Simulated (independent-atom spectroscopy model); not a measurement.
Ion backscattering of Zr₇V₅N₂

Material: Zr₇V₅N₂, density 6.558 g/cm³ (from a DFT-relaxed cell). Calculated for a thin film: kinematic factor at the mean atomic weight, Rutherford cross section in the laboratory frame with L'Ecuyer screening, area = atoms × cross section. Energy loss, isotope splitting and nuclear resonances are left out, resolution is ideal, and atoms about as light as the ion give no peak.

Conditions: 1 MeV ⁴He ions, scattering angle 170°.

```csv
energy (keV),assignment,relative intensity,kinematic factor,cross section (b/sr)
311,N,0.75,0.3113,0.218
732,V,23.6,0.7316,2.73
840,Zr,100.0,0.8401,8.27
```

Q: How do the shares of the listed intensity compare with the atomic fractions?

A: Zr: 80.4 % of the intensity, 50.0 % of the atoms; V: 19.0 % of the intensity, 35.7 % of the atoms; N: 0.6 % of the intensity, 14.3 % of the atoms. The Rutherford cross section grows roughly as Z².
